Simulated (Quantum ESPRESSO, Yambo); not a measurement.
# Quasiparticle gap of LiPO2H2

LiPO₂H₂ is modelled in the monoclinic space group C2/m (No. 12), Pearson symbol mS24. Cell: a = 9.494 Å, b = 5.512 Å, c = 6.589 Å, α = γ = 90.00°, β = 108.75°. H on 8j sees 1 P at 1.419 Å. Li on 4g sees 4 O at 1.978 Å. O1 on 4i is surrounded by 1 P at 1.520 Å and 2 Li at 1.978 Å. O2 on 4i sees 1 P at 1.523 Å and 2 Li at 1.979 Å. P on 4i is coordinated by 2 H at 1.419 Å and 2 O at 1.520–1.523 Å (tetrahedral). (Neighbours: up to the widest gap in distance over summed covalent radii, below 1.35, at either atom; cation-cation contacts left out.)
(The calculation used a cell of 12 atoms; values per cell refer to that cell.)

The geometry is that of Materials Project entry mp-642650, symmetrised and not relaxed again.

Starting point: norm-conserving PBEsol (Quantum ESPRESSO, 84 Ry, scalar-relativistic). G0W0 in Yambo: 2×2×2 Γ-centred k mesh, bands 3 to 229 and a 7 Ry block in the screening, 229 bands in G with the Bruneval-Gonze terminator, plasmon pole fitted at 27.2 eV.

```json
{
  "PBEsol gap along the band path": "5.23 eV",
  "PBEsol gap between the mesh's edge points (Γ → (0, 0, -0.5))": "5.24 eV",
  "G0W0 gap between the same points": "8.44 eV",
  "PBEsol smallest direct gap on the mesh (at (0, 0, -0.5))": "5.35 eV",
  "G0W0 direct gap at that point": "8.56 eV"
}
```

| k point | band | E PBEsol (eV) | E QP (eV) | shift (eV) | Z |
|---|---|---|---|---|---|
| Γ | VB | 0.00 | -2.02 | -2.02 | 0.82 |
| Γ | CB | 5.48 | 6.61 | 1.13 | 0.87 |
| (0, 0, -0.5) | VB | -0.12 | -2.14 | -2.03 | 0.82 |
| (0, 0, -0.5) | CB | 5.24 | 6.42 | 1.18 | 0.88 |

Energies count from the PBEsol valence-band maximum.

Nearest settings tried, and what they do to the gap: 177 bands in W, 177 bands in G: +4 meV; 6 Ry block (271 vectors against 363): -63 meV. Not varied: mesh. So the settings aren't converged at that level. The k mesh is coarse.

The distance between layers or molecules is the database entry's, not relaxed here. Functionals without dispersion can leave it too large, which widens gaps and weakens the response across layers: the numbers belong to this cell.
